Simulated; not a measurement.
Input file for the program:

Input:
```yaml
crystal:
  lattice:
    - [0.0, 2.560524, 2.560524]
    - [2.560524, 0.0, 2.560524]
    - [2.560524, 2.560524, 0.0]
  atoms:
    - { symbol: Se, position: [0.75, 0.75, 0.75] }
    - { symbol: Be, position: [0.0, 0.0, 0.0] }
kpoints:
  mp_grid: { grid: [8, 8, 8] }
basis: { xc_grid: 2 }
hamiltonian:
  xc: pbe
  pseudopotentials: { kind: paw }
scf:
  occupations: { method: gaussian, width: 0.05 }
relax:
  f_tol: 0.02
  max_steps: 150
  cell: {}
output: { eigenvalues: true }
```

Output (shortened):

```
Pseudopotential: Se, paw, valence charge 16
Pseudopotential: Be, paw, valence charge 2
Functional definition: PBE
Crystal: 2 atoms, lattice volume = 33.575 Å³
Basis set: ecut = 420 eV, 645 PW (Γ), exchange–correlation on 50×50×50 points (8 copies of the dense FFT grid, shifted against one another)
Bands: 13, of which v1, the nominal top of the filled ones, is band 9 counted from 1 (8 counted from 0)
Symmetry: 24 space group operations
Space group: F-43m (ITA 216), of the structure as read, at distance tolerance 3.2e-5 Å
k-points: 29 of 512 (time reversal used)
SCF iter   1: F=—  HF=-5563.428175 eV  |F-HF|=—  |Δ(HF+E_count)|=         —  Δρ=4.51e-4  dr2=2.98e-5  ethr=1.77e-3  ⟨swp⟩=5.9  Hψ=2292  notcnv=0
preconditioner: auto → none
SCF iter   2: F=—  HF=-5563.428174 eV  |F-HF|=—  |Δ(HF+E_count)|=   1.10e-7  Δρ=3.72e-4  dr2=5.36e-5  ethr=1.65e-7  ⟨swp⟩=2.0  Hψ=870  notcnv=0
SCF iter   3: F=—  HF=-5563.428171 eV  |F-HF|=—  |Δ(HF+E_count)|=   3.10e-6  Δρ=1.30e-4  dr2=2.00e-6  ethr=1.65e-7  ⟨swp⟩=2.0  Hψ=638  notcnv=0
SCF iter   4: F=—  HF=-5563.428183 eV  |F-HF|=—  |Δ(HF+E_count)|=   1.15e-5  Δρ=6.21e-5  dr2=1.47e-6  ethr=1.11e-8  ⟨swp⟩=2.8  Hψ=627  notcnv=0
SCF iter   5: F=—  HF=-5563.428183 eV  |F-HF|=—  |Δ(HF+E_count)|=   1.13e-9  Δρ=1.77e-5  dr2=1.27e-7  ethr=8.14e-9  ⟨swp⟩=2.5  Hψ=555  notcnv=0
SCF iter   6: F=-5563.428183 eV  HF=-5563.428183 eV  |F-HF|=1.10e-8  |Δ(HF+E_count)|=   2.01e-8  Δρ=4.75e-6  dr2=1.10e-8  ethr=5.56e-10  ⟨swp⟩=5.0  Hψ=1697  notcnv=0
SCF 1 converged in 6 iterations: F = -5563.428183 eV  dr2 = 1.10e-8
relax step   1: F+E_penalty+E_count = -5563.42818283 eV  Δ(F+E_penalty+E_count) = +0.000e0 eV  max|allowed force component| = 1.920e-16 eV/Å  Δτ_max = 0.0000 Å  P = +2.651 GPa  Ω = 33.575 Å³  (6 SCF iters, dr2 threshold 1.00e-7 eV, accepted)
Crystal: 2 atoms, lattice volume = 34.460 Å³
iter 1 solved again at ethr=9.66e-6 eV; its pass at ethr=3.10e-3 eV (dr2=1.74e-3 eV) is discarded
SCF iter   1: F=—  HF=-5563.437282 eV  |F-HF|=—  |Δ(HF+E_count)|=         —  Δρ=1.79e-3  dr2=1.79e-3  ethr=9.66e-6  ⟨swp⟩=1.9  Hψ=2541  notcnv=0
preconditioner: auto → none
SCF iter   2: F=—  HF=-5563.436785 eV  |F-HF|=—  |Δ(HF+E_count)|=   4.97e-4  Δρ=5.94e-4  dr2=1.99e-4  ethr=9.66e-6  ⟨swp⟩=1.5  Hψ=420  notcnv=0
SCF iter   3: F=—  HF=-5563.436790 eV  |F-HF|=—  |Δ(HF+E_count)|=   4.63e-6  Δρ=1.27e-4  dr2=5.41e-6  ethr=1.11e-6  ⟨swp⟩=2.0  Hψ=485  notcnv=0
SCF iter   4: F=—  HF=-5563.436791 eV  |F-HF|=—  |Δ(HF+E_count)|=   1.41e-6  Δρ=4.30e-5  dr2=5.64e-7  ethr=3.01e-8  ⟨swp⟩=2.0  Hψ=635  notcnv=0
SCF iter   5: F=-5563.436792 eV  HF=-5563.436792 eV  |F-HF|=5.80e-8  |Δ(HF+E_count)|=   5.17e-7  Δρ=1.26e-5  dr2=3.76e-8  ethr=1.11e-9  ⟨swp⟩=5.1  Hψ=1800  notcnv=0
SCF 2 converged in 5 iterations: F = -5563.436792 eV  dr2 = 3.76e-8
relax step   2: F+E_penalty+E_count = -5563.43679160 eV  Δ(F+E_penalty+E_count) = -8.609e-3 eV  max|allowed force component| = 5.898e-17 eV/Å  Δτ_max = 0.0000 Å  P = +0.536 GPa  Ω = 34.460 Å³  energy of the carried Pulay correction = -7.524e-5 eV  (5 SCF …
Crystal: 2 atoms, lattice volume = 34.692 Å³
iter 1 solved again at ethr=6.58e-7 eV; its pass at ethr=3.10e-3 eV (dr2=1.18e-4 eV) is discarded
SCF iter   1: F=—  HF=-5563.437182 eV  |F-HF|=—  |Δ(HF+E_count)|=         —  Δρ=4.52e-4  dr2=1.16e-4  ethr=6.58e-7  ⟨swp⟩=2.0  Hψ=2384  notcnv=0
preconditioner: auto → none
SCF iter   2: F=—  HF=-5563.437178 eV  |F-HF|=—  |Δ(HF+E_count)|=   3.59e-6  Δρ=1.52e-4  dr2=1.32e-5  ethr=6.43e-7  ⟨swp⟩=1.3  Hψ=397  notcnv=0
SCF iter   3: F=—  HF=-5563.437177 eV  |F-HF|=—  |Δ(HF+E_count)|=   1.05e-6  Δρ=3.37e-5  dr2=3.51e-7  ethr=7.34e-8  ⟨swp⟩=2.0  Hψ=492  notcnv=0
SCF iter   4: F=-5563.437177 eV  HF=-5563.437177 eV  |F-HF|=3.12e-8  |Δ(HF+E_count)|=   1.17e-7  Δρ=1.15e-5  dr2=4.19e-8  ethr=1.11e-9  ⟨swp⟩=5.1  Hψ=1827  notcnv=0
SCF 3 converged in 4 iterations: F = -5563.437177 eV  dr2 = 4.19e-8
relax step   3: F+E_penalty+E_count = -5563.43717729 eV  Δ(F+E_penalty+E_count) = -3.857e-4 eV  max|allowed force component| = 6.816e-17 eV/Å  Δτ_max = 0.0000 Å  P = +0.025 GPa  Ω = 34.692 Å³  energy of the carried Pulay correction = -9.464e-5 eV  (4 SCF …
Crystal: 2 atoms, lattice volume = 34.692 Å³
iter 1 solved again at ethr=5.80e-7 eV; its pass at ethr=3.10e-3 eV (dr2=1.04e-4 eV) is discarded
SCF iter   1: F=—  HF=-5563.433486 eV  |F-HF|=—  |Δ(HF+E_count)|=         —  Δρ=8.00e-4  dr2=5.16e-6  ethr=5.80e-7  ⟨swp⟩=2.0  Hψ=3134  notcnv=0
preconditioner: auto → none
SCF iter   2: F=—  HF=-5563.436372 eV  |F-HF|=—  |Δ(HF+E_count)|=   2.89e-3  Δρ=4.00e-4  dr2=1.30e-6  ethr=2.87e-8  ⟨swp⟩=2.0  Hψ=475  notcnv=0
SCF iter   3: F=—  HF=-5563.437250 eV  |F-HF|=—  |Δ(HF+E_count)|=   8.78e-4  Δρ=7.09e-5  dr2=9.15e-8  ethr=7.19e-9  ⟨swp⟩=2.0  Hψ=491  notcnv=0
SCF iter   4: F=—  HF=-5563.437276 eV  |F-HF|=—  |Δ(HF+E_count)|=   2.69e-5  Δρ=8.60e-6  dr2=7.35e-9  ethr=5.08e-10  ⟨swp⟩=2.0  Hψ=638  notcnv=0
SCF iter   5: F=—  HF=-5563.437277 eV  |F-HF|=—  |Δ(HF+E_count)|=   3.35e-7  Δρ=1.29e-6  dr2=3.03e-10  ethr=4.09e-11  ⟨swp⟩=2.0  Hψ=638  notcnv=0
SCF iter   6: F=-5563.437277 eV  HF=-5563.437277 eV  |F-HF|=1.73e-11  |Δ(HF+E_count)|=   1.77e-9  Δρ=1.72e-7  dr2=1.81e-11  ethr=1.00e-12  ⟨swp⟩=3.9  Hψ=1646  notcnv=0
SCF 4 converged in 6 iterations: F = -5563.437277 eV  dr2 = 1.81e-11
relax step   4: F+E_penalty+E_count = -5563.43727673 eV  Δ(F+E_penalty+E_count) = -9.944e-5 eV  max|allowed force component| = 8.175e-17 eV/Å  Δτ_max = 0.0000 Å  P = +0.027 GPa  Ω = 34.692 Å³  stress off target by 2.69e-2 GPa  SCF on the basis re-selected at …
basis re-selected at this cell: Δ(F+E_penalty+E_count) = -9.944e-5 eV, ΔP = +0.002 GPa vs the last step
the relaxation is at rest under the 24 symmetry operations that the run kept from its start: a minimum is not shown …
SCF converged after 6 iterations
Free energy (F): -5563.437277 eV
Harris-Foulkes:  -5563.437277 eV  (|F-HF|=1.73e-11)
Internal energy: -5563.437277 eV  (E = F + TS)
E sigma→0 (E₀):  -5563.437277 eV
Fermi energy:    8.062201 eV
--- Per-component energies (eV) ---
  E_band       = -387.049063
  E_kinetic    = 138.768667
  E_local      = -2540.288766  (includes V_loc(G=0)·N_el)
  E_nonlocal   = -591.878326
  E_hartree    = 1253.471252
  E_xc         = -123.939783
  E_vxc        = -118.999446  (∫ρ·V_xc dr)
  E_paw        = -1970.421990  (= ΣΔE_a)
  E_vpaw       = 218.406715  (= ΣTr[D̂ρ^β])
  E_aug_tail   = -0.000538  (compensation charges beyond the density's cutoff)
  E_ewald      = -1729.147791
  E_smearing   =  0.000000  (= −TS)
  E_closure    =  0.000000  (closes the sum)
  Σ components = -5563.437277   (vs F -5563.437277, Δ=0.00e0)
  [band-id]    e_kinetic+e_local+e_nonlocal+2·e_hartree+e_vxc+e_vpaw+e_augmentation_tail = -387.049193   (vs E_band -387.049063, Δ=-1.30e-4)
--- Forces (eV/Å), atoms counted from 1 ---
  atom   1  Se     0.00000000     0.00000000     0.00000000
  atom   2  Be     0.00000000     0.00000000     0.00000000
  max |Σ_I F_I| component: 1.70e-16 eV/Å
--- Stress (GPa, compression-positive) ---
        0.026902       0.000000       0.000000
        0.000000       0.026902       0.000000
        0.000000       0.000000       0.026902
  P = ⅓ Tr σ = 0.0269 GPa (0.269 kbar)
--- Band table (eV; the first three rows and the last of 29) ---
  k-point 0: bands = ["-39.9256", "-39.9256", "-39.9256", "-39.9199", "-39.9199", "-6.9516", "6.7253", "6.7253", "6.7253", "10.9503", "11.7496", "11.7496", "11.7496"]
  k-point 1: bands = ["-39.9255", "-39.9255", "-39.9255", "-39.9199", "-39.9199", "-6.8028", "5.4375", "6.5215", "6.5215", "11.2280", "12.0895", "12.0895", "12.7845"]
  k-point 2: bands = ["-39.9253", "-39.9252", "-39.9252", "-39.9198", "-39.9198", "-6.3993", "3.3916", "6.1189", "6.1189", "11.1520", "12.6278", "12.6278", "14.9389"]
  k-point 28: bands = ["-39.9250", "-39.9249", "-39.9241", "-39.9200", "-39.9195", "-5.1839", "2.3982", "3.0241", "3.5262", "12.8584", "13.7939", "14.1127", "14.6443"]
--- Relaxed structure (3 steps of the walk, 3 accepted, 1 SCFs on fresh bases) ---
  F+E_penalty+E_count = -5563.43727673 eV   max|allowed force component| = 8.175e-17 eV/Å   (the final SCF, on the basis selected at the relaxed cell)
  cell:  # Å, volume = 34.6920 Å³
    - [0.0, 2.588608544954635, 2.588608544954635]
    - [2.588608544954635, 0.0, 2.588608544954635]
    - [2.588608544954635, 2.588608544954635, 0.0]
  atoms:
    - { symbol: Se, position: [0.75, 0.75, 0.75] }
    - { symbol: Be, position: [0.0, 0.0, 0.0] }
```

Cost: about 7 core-seconds (a rough figure) on shared cores.

The cell was relaxed with PBE under the symmetry of its start. Spin–orbit coupling is left out wherever it is not named.

Potentials: the later of the program's two PAW sets.

The program is a plane-wave DFT code.
